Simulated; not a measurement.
Harmonic vibrational thermodynamics of AlB$_{2}$ in space group P6/mmm (No. 191; Al on 1a, B on 2d) at fixed volume, PBE (plane waves, PAW). The rows extrapolate the 0 K crystal and know nothing of melting or changes of phase.

```
T (K)  F_vib (meV/atom)  S (J/K per mol of atoms)  C_V (J/K per mol of atoms)
-----  ----------------  ------------------------  --------------------------
50                 91.7                       0.2                         0.7
100                91.3                       1.6                         4.3
200                86.9                       7.0                        11.5
300                 ___                       ___                        16.1
400                 ___                      17.6                         ___
600                 ___                      25.9                         ___
800               -45.1                      32.4                        23.1
1000             -117.9                      37.6                        23.7
```

### Question
Some entries are withheld; supply them.

### Answer

- 400, C_V (J/K per mol of atoms): 18.9
- 400, F_vib (meV/atom): 61.1
- 600, F_vib (meV/atom): 15.6
- 600, C_V (J/K per mol of atoms): 21.8
- 300, F_vib (meV/atom): 76.8
- 300, S (J/K per mol of atoms): 12.6

Symmetry was held in the PBE relaxation; phonons on a q-mesh show no instability.

Potentials: the later of the program's two PAW sets.
